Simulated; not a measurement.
Values for one crystal, relaxed and computed with plane-wave PAW PBEsol; other levels are named.

```yaml
volume_per_atom: 12.33 Å³
electronic_character: metallic (no gap)
highest_zone_centre_frequency: 214 cm⁻¹
Formation energy from the elements (no fitted shifts): -0.064 eV/atom
Density of states at the Fermi level: 0.25 states/eV per atom (mean over ±0.08 eV)
Bulk modulus (Birch–Murnaghan fit): 135 GPa
Elastic constants (relaxed ions, GPa): C11 = 136, C12 = 136, C44 = 99.1
```

Task: Which compound is it?
A. ZnCu, Fd-3m (Cu on 8b, Zn on 8a)
B. NiBi3, Cu3Au type
C. Mn3Sn, P-3m1 (Mn on 6i, Sn on 2d)
D. FeCo, Fd-3m (Fe on 8b, Co on 8a)

Result: A, ZnCu, Fd-3m (Cu on 8b, Zn on 8a)

The start of the workflow was typed in or built on a structure type; neither database checked (COD, Materials Project) lists it. It is not the phase usual at ambient conditions (space group No. 221). The cell was relaxed with PBEsol under the symmetry of its start; of distortions, only those at the zone centre were tested. No spin polarisation was allowed. As this level gives no gap, shear constants depend on the k-mesh and smearing (Fermi–Dirac, 0.1 eV here). As this level gives no gap, phonon frequencies hold no LO–TO term and depend on the k-mesh and smearing (Fermi–Dirac, 0.1 eV here). The references are the lowest solids computed at this level, not always the standard phases.

Potentials: the earlier of the program's two PAW sets. The files were generated under PBE; for other functionals the program regenerates the frozen cores, and for LDA and PBEsol the local potential too.
